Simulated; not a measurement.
A starting guess for MgSe:

```yaml
crystal:
  lattice:
    - [4.20033, 0.00000, 0.00000]
    - [-2.10017, 3.63760, 0.00000]
    - [0.00000, 0.00000, 6.87918]
  atoms:
    - { symbol: Mg, position: [0.66667, 0.33333, 0.00000] }
    - { symbol: Mg, position: [0.33333, 0.66667, 0.50000] }
    - { symbol: Se, position: [0.66667, 0.33333, 0.62520] }
    - { symbol: Se, position: [0.33333, 0.66667, 0.12520] }
```

Task: What pressure and largest force component does PBEsol (plane waves, PAW) find here?

Result: -0.2 GPa and 0.03 eV/Å.

Task: Cell and atoms are relaxed under the start's symmetry. What changes?

Result: The volume shrinks by 0.5 % and the energy changes by -1 meV/atom; space group P6_3mc. Structure at the end of this first relaxation, on a coarse k-mesh:
```yaml
crystal:
  lattice:
    - [4.21962, 0.00000, 0.00000]
    - [-2.10981, 3.65429, 0.00000]
    - [0.00000, 0.00000, 6.78511]
  atoms:
    - { symbol: Mg, position: [0.66667, 0.33333, 0.00240] }
    - { symbol: Mg, position: [0.33333, 0.66667, 0.50240] }
    - { symbol: Se, position: [0.66667, 0.33333, 0.62280] }
    - { symbol: Se, position: [0.33333, 0.66667, 0.12280] }
```

The cell is a constructed one: a structure type filled with these elements; the Crystallography Open Database copy checked does not list it. COD files the formula under space group No. 225, so this cell is another polymorph or a model. Its standing as an ambient phase is unchecked. The PBEsol relaxation kept the symmetry of its start; whether a distortion lowers the energy is not shown.

Potentials: the later of the program's two PAW sets.
